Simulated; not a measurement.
SiGeO$_{3}$:
```cif
data_GeO3Si
_chemical_formula_sum 'Si1 Ge1 O3'
_space_group_name_H-M_alt 'P 1'
_space_group_IT_number 1
_cell_length_a 3.38944
_cell_length_b 3.38944
_cell_length_c 4.28360
_cell_angle_alpha 90.000
_cell_angle_beta 90.000
_cell_angle_gamma 90.000
loop_
_space_group_symop_operation_xyz
  'x, y, z'
loop_
_atom_site_label
_atom_site_type_symbol
_atom_site_fract_x
_atom_site_fract_y
_atom_site_fract_z
_atom_site_occupancy
Si1 Si 0.50000 0.50000 0.60092 1
Ge1 Ge 0.00000 0.00000 0.14625 1
O1 O 0.00000 0.50000 0.48279 1
O2 O 0.50000 0.00000 0.48279 1
O3 O 0.50000 0.50000 0.97744 1
```

Relaxed with LDA.

Question: Decompose the optical modes at the zone centre into irreducible representations, and say which are infrared and Raman allowed.

Answer: Point group 4mm: Γ_opt = 3A1 + B1 + 4E. Infrared: A1, E. Raman: A1, B1, E.

Question: Assign frequencies (DFPT, LDA (plane waves, PAW); without the LO–TO term).

Answer: E 100i, A1 271, B1 307, E 312, E 413, A1 518, E 739, A1 891 cm⁻¹.

Subscripts of B labels follow the axes of the standard setting.

Space group P4mm. The start of the workflow was typed in or built on a structure type; neither database checked (COD, Materials Project) lists it. Its standing as an ambient phase is unchecked. Symmetry was held in the LDA relaxation. At this level the phase is dynamically unstable (imaginary phonons). A crystal of weakly bound units computed without a dispersion correction: the cell and the soft elastic constants depend strongly on that.

Potentials: the earlier of the program's two PAW sets. The files were generated under PBE; for other functionals the program regenerates the frozen cores, and for LDA and PBEsol the local potential too.
